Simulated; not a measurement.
## Scan of one atom of the cell for IrO2 (rutile)

IrO2 (rutile)

```xyz
6
Lattice="4.5293 0.0000 0.0000 0.0000 4.5293 0.0000 0.0000 0.0000 3.1798" Properties=species:S:1:pos:R:3 pbc="T T T"
Ir     0.0000     0.0000     0.0000
Ir     2.2646     2.2646     1.5899
O      1.3970     1.3970     0.0000
O      3.6616     0.8677     1.5899
O      0.8677     3.6616     1.5899
O      3.1323     3.1323     0.0000
```

Scan: atom 3 (O, nearest neighbour Ir at 1.976 Å; its periodic images, 3.2 Å or more away, move with it) is displaced along Cartesian z, direction (0.000, 0.000, 1.000) in Cartesian axes, by s. The other atoms stay.

These are PBE (plane waves to 420 eV, PAW, scalar-relativistic) values and carry that method's errors. k mesh 8×8×12 (Γ-centred), Fermi-Dirac smearing 0.05 eV. E stands for the smeared free energy. Compression counts positive. With partly filled bands, energies and forces of such displacements shift with the k mesh and the smearing. F∥ is the force on the atom along that direction. F⊥ is the part of the force across the line. IrO2 is run without spin polarisation and with no Hubbard U. IrO2 was relaxed with its symmetry unable to fall. Spin-orbit coupling is left out, though Ir is heavy. ΔE is measured from the undisplaced structure.

```
s (Å)   ΔE (meV/cell)  |F⊥| (eV/Å)  P (GPa)  F∥ (eV/Å)
------  -------------  -----------  -------  ---------
-0.400           1756        4.453     12.1      9.097
-0.320           1107        2.692      7.6      7.119
-0.240            615        1.449      4.2      5.212
-0.160            271        0.626      1.9      3.409
-0.080             67        0.156      0.5      1.685
0.000               0        0.004      0.0      0.000
0.080              67        0.156      0.5     -1.685
0.160             271        0.626      1.9     -3.409
0.240             615        1.449      4.2     -5.212
0.320            1107        2.692      7.6     -7.119
0.400            1756        4.453     12.1     -9.097
```

What the scan shows:

| Quantity | Value |
|---|---|
| Energy at s = 0.400 Å | 1756 meV/cell |
| Force along the line at s = -0.400 Å | 9.10 eV/Å |
| Symmetry of the curve | even: the same for both signs |
| Shape of the curve | a single well with its minimum at or next to zero displacement |
| Force constant k = d²E/ds² at s = 0 (finite differences) | 21.0 eV/Å² |
| Harmonic estimate at the end of the scan | ½ks² = 1679 meV/cell against the computed 1756 meV/cell, so the well is close to harmonic there |

(A displaced cell: forces are minus the slopes of the energy, force constants its curvatures, and phonons follow from these.)
